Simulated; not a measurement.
An input:

Input:
```yaml
crystal:
  lattice:
    - [-1.559734261, 1.559734261, 8.4318835068]
    - [1.559734261, -1.559734261, 8.4318835068]
    - [1.559734261, 1.559734261, -8.4318835068]
  atoms:
    - { symbol: B, position: [0.4062884668, 0.9062884668, 0.5] }
    - { symbol: B, position: [0.6562884668, 0.6562884668, 0.0] }
    - { symbol: B, position: [0.3437115332, 0.3437115332, 0.0] }
    - { symbol: B, position: [0.0937115332, 0.5937115332, 0.5] }
    - { symbol: W, position: [0.553083264, 0.053083264, 0.5] }
    - { symbol: W, position: [0.803083264, 0.803083264, 0.0] }
    - { symbol: W, position: [0.196916736, 0.196916736, 0.0] }
    - { symbol: W, position: [0.946916736, 0.446916736, 0.5] }
kpoints:
  mp_grid: { grid: [18, 18, 18] }
basis: { xc_grid: 2 }
hamiltonian:
  xc: pbesol
  pseudopotentials: { kind: paw }
scf:
  occupations: { method: gaussian, width: 0.05 }
relax:
  f_tol: 0.002
  max_steps: 60
  cell: { stress_tol: 0.03 }
output: { eigenvalues: true }
```

Problem. How many symmetry operations and irreducible k-points will the run report?

Solution. 16 operations, 480 of 5832 k-points.

Problem. With a cutoff of 420 eV, how many plane waves at Γ?

Solution. 1641.

It took about 4 core-minutes (a rough figure) on shared server cores.

Space group I4_1/amd. The first step of the workflow began from a Materials Project structure, measured or hypothetical; the Crystallography Open Database files this formula in space group No. 141, but the cells were not matched. Whether it is the stable phase at ambient conditions was not checked. The PBEsol relaxation kept the symmetry of its start; its stability against distortions is not shown here. No spin polarisation was allowed. Spin–orbit coupling is left out wherever it is not named.

Potentials: the later of the program's two PAW sets.

The program is a plane-wave DFT code.
